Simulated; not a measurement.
WO3:
```
CELL_PARAMETERS angstrom
      7.34658     0.00000     0.00000
     -3.67329     6.36232     0.00000
      0.00000     0.00000     3.77654
ATOMIC_POSITIONS crystal
  W  0.50000 0.50000 0.00000
  W  0.00000 0.50000 0.00000
  W  0.50000 0.00000 0.00000
  O  0.21475 0.42950 0.00000
  O  0.78525 0.57050 0.00000
  O  0.78525 0.21475 0.00000
  O  0.21475 0.78525 0.00000
  O  0.57050 0.78525 0.00000
  O  0.42950 0.21475 0.00000
  O  0.00000 0.50000 0.50000
  O  0.50000 0.00000 0.50000
  O  0.50000 0.50000 0.50000
```

Relaxed with LDA.

Task: Decompose the optical modes at the zone centre into irreducible representations, and say which are infrared and Raman allowed.

Result: Point group 6/mmm: Γ_opt = A1g + A2g + 2A2u + B1g + 3B1u + 3B2u + E1g + 5E1u + 2E2g + 3E2u. Infrared: A2u, E1u. Raman: A1g, E1g, E2g.

Task: Assign frequencies (DFPT, DFT-LDA with PAW potentials; without the LO–TO term).

Result: A2u 271i, E1u 195i, B1u 146i, E2u 130i, B1u 83, E2u 148, E1u 181, B2u 228, E1u 290, E1g 324, B1g 333, E2g 339, B2u 366, B2u 402, E1u 412, A1g 484, E2u 543, E1u 578, B1u 582, A2u 591, A2g 708, E2g 993 cm⁻¹.

Subscripts of B labels follow the axes of the standard setting.

Space group P6/mmm. The workflow started from a Materials Project entry (that database holds measured and hypothetical structures alike); the Crystallography Open Database files this formula in space group No. 191, but the cells were not matched. Its standing as an ambient phase is unchecked. Symmetry was held in the LDA relaxation. At this level the phase is dynamically unstable (imaginary phonons). The run is not spin-polarised. No Hubbard U is applied. Scalar-relativistic: spin–orbit coupling is off unless named, which matters more the heavier the elements.

Potentials: the later of the program's two PAW sets.
